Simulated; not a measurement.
Computed with DFT PBE, scalar-relativistic, plane waves, PAW. Settings: cutoff 420 eV, Γ-centred meshes spaced at most about 0.3 Å⁻¹, and about 0.25 Å⁻¹ or finer for metals (2π included), Gaussian smearing. No spin polarisation.

All energies are static (0 K, no zero-point motion).

Two forms of BiTe2N were relaxed alike.

A.

```
CELL_PARAMETERS angstrom
-2.89929 2.89929 2.94732
2.89929 -2.89929 2.94732
2.89929 2.89929 -2.94732
ATOMIC_POSITIONS crystal
Bi 0.50000 0.50000 0.00000
Te 0.75000 0.25000 0.50000
Te 0.25000 0.75000 0.50000
N 0.00000 0.00000 0.00000
```

B.

```
CELL_PARAMETERS angstrom
3.28089 0.00000 0.00000
0.00000 3.28089 0.00000
0.00000 0.00000 8.57295
ATOMIC_POSITIONS crystal
Bi 0.50000 0.50000 0.50000
Te 0.00000 0.00000 0.83536
Te 0.00000 0.00000 0.16464
N 0.50000 0.50000 0.00000
```

Task: Which is lower in energy, and by how much?

Result: B is lower, by 213 meV/atom. A has space group I4/mmm (No. 139), 24.8 Å³/atom and no gap on its mesh; B has space group P4/mmm (No. 123), 23.1 Å³/atom and no gap. The shortest distance is 2.95 Å (Bi–N and Te–Te) in A and 2.72 Å (Te–N) in B. A holds Te–Te chains (shortest 2.95 Å); B holds Te–Te pairs (shortest 2.82 Å). The denser one is the lower, and pressure would at first widen the difference. Even the lower one lies +1.11 eV/atom against the reference forms of the elements (uncorrected), so neither is stable at this level. In A, Bi has 2 N at 2.95 Å and 8 Te at 3.25 Å; around Te lie 2 Te at 2.95 Å, 4 Bi at 3.25 Å and 4 N at 3.25 Å; around N lie 2 Bi at 2.95 Å and 8 Te at 3.25 Å. In B, Bi has 4 Bi at 3.28 Å and 8 Te at 3.69 Å; around Te lie 4 N at 2.72 Å, 1 Te at 2.82 Å, 4 Te at 3.28 Å and 4 Bi at 3.69 Å; N is surrounded by 8 Te at 2.72 Å and 4 N at 3.28 Å. Both come from invented guesses.

Spin–orbit coupling, which can matter for Bi and Te, is left out. Cells relaxed within their symmetry can be saddle points.
